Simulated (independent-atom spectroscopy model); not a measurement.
# ReS₂: electron backscattering and penetration

Material: ReS₂, density 7.113 g/cm³ (from a DFT-relaxed cell). Monte Carlo simulation with 6000 electron tracks, free-atom Dirac elastic cross sections and the Joy-Luo stopping power; no straggling, secondaries or channelling.

Beam tilt 45° from the normal.

```
beam (keV)  backscatter coefficient  mean exit energy / beam energy  depth holding 99 % of tracks (nm)  median deposition depth (nm)  radius holding 90 % of exits (nm)
         2                     0.45                            0.72                                 42                            10                                 23
        20                     0.50                            0.78                               1300                           350                                700
        30                     0.52                            0.78                               2400                           660                               1400
```

Run: 1.2 s of CPU time on 1 thread of Intel(R) Xeon(R) Processor @ 2.60GHz (shared host), peak memory 0.87 GiB.
